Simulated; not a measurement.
A run. Input:

Input:
```yaml
crystal:
  lattice:
    - [3.4437736939, 0.0, 0.0]
    - [-1.721886847, 2.9823955038, 0.0]
    - [0.0, 0.0, 5.4864342351]
  atoms:
    - { symbol: Hg, position: [0.6666666667, 0.3333333333, 0.75] }
    - { symbol: Hg, position: [0.3333333333, 0.6666666667, 0.25] }
kpoints:
  mp_grid: { grid: [14, 14, 8] }
hamiltonian:
  xc: r2scan
  pseudopotentials: { kind: paw }
scf:
  occupations: { method: gaussian, width: 0.1 }
relax:
  f_tol: 0.01
  max_steps: 60
  cell: { stress_tol: 0.008 }
output: { eigenvalues: true }
```

Output (shortened):

```
Pseudopotential: Hg, paw, valence charge 20
Functional definition: r2SCAN
Crystal: 2 atoms, lattice volume = 56.349 Å³
Basis set: ecut = 500 eV, 1413 PW (Γ), exchange–correlation on 108×108×180 points (64 copies of the dense FFT grid, shifted against one another)
Bands: 24, of which v1, the nominal top of the filled ones, is band 20 counted from 1 (19 counted from 0)
Symmetry: 24 space group operations
Space group: P63/mmc (ITA 194), of the structure as read, at distance tolerance 3.8e-5 Å
k-points: 120 of 1568
SCF 1 converged in 6 iterations: F = -27655.647869 eV  dr2 = 2.31e-8
relax step   1: F+E_penalty+E_count = -27655.64786911 eV  Δ(F+E_penalty+E_count) = +0.000e0 eV  max|allowed force component| = 2.313e-17 eV/Å  Δτ_max = 0.0000 Å  P = -0.094 GPa  Ω = 56.349 Å³  (6 SCF iters, dr2 threshold 1.00e-7 eV, accepted)
Crystal: 2 atoms, lattice volume = 56.221 Å³
Basis set: ecut = 500 eV, 1411 PW (Γ), exchange–correlation on 108×108×180 points (64 copies of the dense FFT grid, shifted against one another)
SCF 2 converged in 4 iterations: F = -27655.648063 eV  dr2 = 3.62e-8
relax step   2: F+E_penalty+E_count = -27655.64806336 eV  Δ(F+E_penalty+E_count) = -1.942e-4 eV  max|allowed force component| = 1.850e-17 eV/Å  Δτ_max = 0.0000 Å  P = -0.059 GPa  Ω = 56.221 Å³  energy of the carried Pulay correction = +4.324e-5 eV  (4 SCF …
Crystal: 2 atoms, lattice volume = 55.936 Å³
SCF 3 converged in 5 iterations: F = -27655.648379 eV  dr2 = 3.05e-8
relax step   3: F+E_penalty+E_count = -27655.64837948 eV  Δ(F+E_penalty+E_count) = -3.161e-4 eV  max|allowed force component| = 1.110e-16 eV/Å  Δτ_max = 0.0000 Å  P = +0.030 GPa  Ω = 55.936 Å³  energy of the carried Pulay correction = +1.389e-4 eV  (5 SCF …
Crystal: 2 atoms, lattice volume = 56.052 Å³
SCF 4 converged in 5 iterations: F = -27655.648362 eV  dr2 = 4.12e-9
relax step   4: F+E_penalty+E_count = -27655.64836196 eV  Δ(F+E_penalty+E_count) = +1.752e-5 eV  max|allowed force component| = 7.401e-17 eV/Å  Δτ_max = 0.0000 Å  P = +0.004 GPa  Ω = 56.052 Å³  energy of the carried Pulay correction = +9.872e-5 eV  (5 SCF …
Crystal: 2 atoms, lattice volume = 56.075 Å³
Basis set: ecut = 500 eV, 1423 PW (Γ), exchange–correlation on 108×108×180 points (64 copies of the dense FFT grid, shifted against one another)
SCF 5 converged in 9 iterations: F = -27655.648355 eV  dr2 = 4.08e-15
relax step   5: F+E_penalty+E_count = -27655.64835538 eV  Δ(F+E_penalty+E_count) = +6.574e-6 eV  max|allowed force component| = 7.864e-17 eV/Å  Δτ_max = 0.0000 Å  P = +0.000 GPa  Ω = 56.075 Å³  energy of the carried Pulay correction = +9.095e-5 eV  (9 SCF iters, accepted)
Crystal: 2 atoms, lattice volume = 56.075 Å³
Basis set: ecut = 500 eV, 1423 PW (Γ), exchange–correlation on 108×108×160 points (64 copies of the dense FFT grid, shifted against one another)
SCF 6 converged in 6 iterations: F = -27655.648278 eV  dr2 = 1.42e-13
relax step   6: F+E_penalty+E_count = -27655.64827782 eV  Δ(F+E_penalty+E_count) = +7.756e-5 eV  max|allowed force component| = 9.714e-17 eV/Å  Δτ_max = 0.0000 Å  P = -0.001 GPa  Ω = 56.075 Å³  stress off target by 5.42e-3 GPa  SCF on the basis re-selected at …
SCF converged after 6 iterations
Stability not checked: this state was not tested for a lower state beside it, because too few of the mixer's solves of this state at the end of the SCF gave a …
Free energy (F): -27655.648278 eV
Harris-Foulkes:  -27655.648278 eV  (|F-HF|=7.28e-12)
Internal energy: -27655.647442 eV  (E = F + TS)
E sigma→0 (E₀):  -27655.647860 eV
Entropy (-TS):   -0.000835 eV (-0.418 meV/atom)
Fermi energy:    11.175901 eV
--- Per-component energies (eV) ---
  E_band       = -925.586182
  E_kinetic    = 1210.903996
  E_local      = -5537.933105  (includes V_loc(G=0)·N_el)
  E_nonlocal   = 148.442993
  E_hartree    = 2360.044810
  E_xc         = -416.587256
  E_vxc        = -580.353796  (∫ρ·V_xc dr)
  E_paw        = -19945.505490  (= ΣΔE_a)
  E_vpaw       = -927.403398  (= ΣTr[D̂ρ^β])
  E_aug_tail   = 0.000744  (compensation charges beyond the density's cutoff)
  E_vtau       = 40.666751  (kinetic-family band-sum trace: ∫τ·v_τ [+ j·A + Jᵃ·Aᵃ] dr)
  E_ewald      = -5474.716280
  E_core_change = -0.297855  (= ΣΔE_core)
  E_smearing   = -0.000835  (= −TS)
  E_closure    = 0.000000  (closes the sum)
  Σ components = -27655.648278   (vs F -27655.648278, Δ=0.00e0)
--- Forces (eV/Å), atoms counted from 1 ---
  atom   1  Hg     0.00000000     0.00000000     0.00000000
  atom   2  Hg     0.00000000     0.00000000     0.00000000
  max |Σ_I F_I| component: 1.85e-17 eV/Å
--- Stress (GPa, compression-positive) ---
        0.000494       0.000000       0.000000
        0.000000       0.000494       0.000000
        0.000000       0.000000      -0.005417
  P = ⅓ Tr σ = -0.0015 GPa (-0.015 kbar)
--- Band table (eV; the first three rows and the last of 120) ---
  k-point 0: bands = ["-105.2117", "-105.2111", "-53.0548", "-53.0382", "-53.0382", "-53.0351", "-53.0345", "-53.0345", "3.6668", "4.1052", "4.7444", "4.7444", "4.7591", "4.8488", "4.8488", "4.9147", "4.9147", "5.4732", "5.4732", "9.9440", "10.9886", …
  k-point 1: bands = ["-105.2116", "-105.2111", "-53.0540", "-53.0381", "-53.0381", "-53.0358", "-53.0346", "-53.0346", "3.7645", "4.1246", "4.7128", "4.7128", "4.7468", "4.8308", "4.8308", "4.9719", "4.9719", "5.4665", "5.4665", "8.8540", "12.2584", …
  k-point 2: bands = ["-105.2116", "-105.2112", "-53.0519", "-53.0379", "-53.0377", "-53.0377", "-53.0350", "-53.0350", "4.0371", "4.1791", "4.6747", "4.6747", "4.7335", "4.7851", "4.7851", "5.0828", "5.0828", "5.4417", "5.4417", "7.5535", "14.0976", …
  k-point 119: bands = ["-105.2111", "-105.2111", "-53.0496", "-53.0496", "-53.0437", "-53.0437", "-53.0382", "-53.0382", "4.3535", "4.3535", "4.7174", "4.7174", "4.9234", "4.9234", "5.0939", "5.0939", "5.4873", "5.4873", "10.6244", "10.6244", "13.0351", …
--- Relaxed structure (5 steps of the walk, 5 accepted, 1 SCFs on fresh bases) ---
  F+E_penalty+E_count = -27655.64827782 eV   max|allowed force component| = 9.714e-17 eV/Å   (the final SCF, on the basis selected at the relaxed cell)
  cell:  # Å, volume = 56.0745 Å³
    - [3.454067842989376, 2.8953921256516866e-11, 0.0]
    - [-1.7270339215197623, 2.9913104984092422, 0.0]
    - [0.0, 0.0, 5.4271672825040875]
  atoms:
    - { symbol: Hg, position: [0.6666666666666665, 0.3333333333333333, 0.7500000000000001] }
    - { symbol: Hg, position: [0.33333333333333326, 0.6666666666666667, 0.25] }
```

Cost: around 80 core-seconds (rough) on shared cores.

Space group P6_3/mmc (hcp (Mg type)). The workflow started from a Materials Project entry (that database holds measured and hypothetical structures alike); the Crystallography Open Database copy checked does not list it. It is not the usual solid phase (space group No. 166). The r²SCAN relaxation kept the symmetry of its start; its stability against distortions is not shown here. The substance is a gas or liquid at ambient conditions. Scalar-relativistic: spin–orbit coupling is off unless named, which matters more the heavier the elements.

Potentials: the later of the program's two PAW sets.

The program is a plane-wave DFT code.
